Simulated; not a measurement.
A starting guess for AlSiGeN:

```xyz
4
Lattice="1.7810 1.0283 5.8214 -1.7810 1.0283 5.8214 0.0000 -2.0565 5.8214" Properties=species:S:1:pos:R:3 pbc="T T T"
Al     0.0000     0.0000     0.0000
N      0.0000     0.0000    15.2812
Ge     0.0000     0.0000     8.7321
Si     0.0000     0.0000     6.5485
```

Task: What pressure and largest force component does DFT-r²SCAN with PAW potentials find here?

Result: 11.2 GPa and 4.14 eV/Å.

Task: Cell and atoms are relaxed under the start's symmetry. What changes?

Result: The volume grows by 3.4 % and the energy changes by -319 meV/atom; space group R3m. Structure at the end of this first relaxation, on a coarse k-mesh:
```xyz
4
Lattice="1.7696 1.0217 6.1000 -1.7696 1.0217 6.1000 0.0000 -2.0434 6.1000" Properties=species:S:1:pos:R:3 pbc="T T T"
Al     0.0000     0.0000    -0.3872
N      0.0000     0.0000    16.0302
Ge     0.0000     0.0000     9.3904
Si     0.0000     0.0000     6.9911
```

The compound is hypothetical: its elements were put on the sites of a known structure type, and neither database checked (COD, Materials Project) lists it. Symmetry was held in the r²SCAN relaxation; its stability against distortions is not shown here. Its formation energy is positive at this level, so the cell is unstable against the elements.

Potentials: the earlier of the program's two PAW sets. The files were generated under PBE; for other functionals the program regenerates the frozen cores, and for LDA and PBEsol the local potential too.
